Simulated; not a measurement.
With plane-wave PAW r²SCAN, CdS in the rock salt structure (Fm-3m) relaxes to a = 5.453 Å. Cd has 6 nearest neighbours from 2.73 Å (octahedral); S has 6 nearest neighbours from 2.73 Å (octahedral). Its formation energy from the elements is -0.73 eV/atom, with no fitted shifts.

It is gapped at this level: 0.75 eV (indirect). HSE06 on the same cell gives 1.23 eV. Gap from r²SCAN with spin–orbit coupling: 0.74 eV. Electrons at the band edge weigh 0.19, 0.19, 0.40 mₑ (principal values).

An equation-of-state fit gives a bulk modulus of 823 kbar. The relaxed-ion elastic constants in GPa are C11 = 137, C12 = 55.2, C44 = 37.3. The elastic constants imply a Debye temperature near 312 K. Perturbation theory gives ε∞ = 7.77. Letting the ions move raises it to ε0 = 29.0. Born charges are Cd +2.89, S -2.89 e. The phonon dispersion is stable (no imaginary branch). Without the LO–TO term the highest mode at Γ lies at 139 cm^-1. Bader charges are Cd +1.03, S -1.03 e.

This is a known high-pressure phase of the composition, computed here at zero pressure and temperature. The cell was relaxed with r²SCAN under the symmetry of its start. The references are the lowest solids computed at this level, not always the standard phases. Scalar-relativistic: spin–orbit coupling is off unless named, which matters more the heavier the elements.

Potentials: the later of the program's two PAW sets.
